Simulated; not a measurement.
With plane-wave PAW r²SCAN, C in the hexagonal phase (P6_3/mmc; Pearson symbol hP36) relaxes to a = 2.516 Å, c = 37.059 Å. C on 4e has 4 nearest neighbours from 1.54 Å (tetrahedral); C on 4f has 4 nearest neighbours from 1.54 Å (tetrahedral); C on 4f has 4 nearest neighbours from 1.54 Å (tetrahedral); C on 4f has 4 nearest neighbours from 1.54 Å (tetrahedral).

It is gapped at this level: 4.46 eV (indirect). The valence maximum lies at Γ and the conduction minimum on the Γ–M line, 72 % of the way from Γ (6 equivalent valleys). The screened hybrid HSE06 puts the gap at 5.40 eV. The electron mass is 0.26, 0.64, 1.2 mₑ (principal values).

An equation-of-state fit gives a bulk modulus of 450 GPa. The relaxed-ion elastic constants in GPa are C11 = 1200, C12 = 93.4, C13 = 53.7, C33 = 1250, C44 = 521. The elastic constants imply a Debye temperature near 2270 K.

The start of the workflow was typed in or built on a structure type. Its sites differ from those of the usual phase in this space group: another stacking or structure type. The cell was relaxed with r²SCAN under the symmetry of its start; whether a distortion lowers the energy is not shown.

Potentials: the later of the program's two PAW sets.
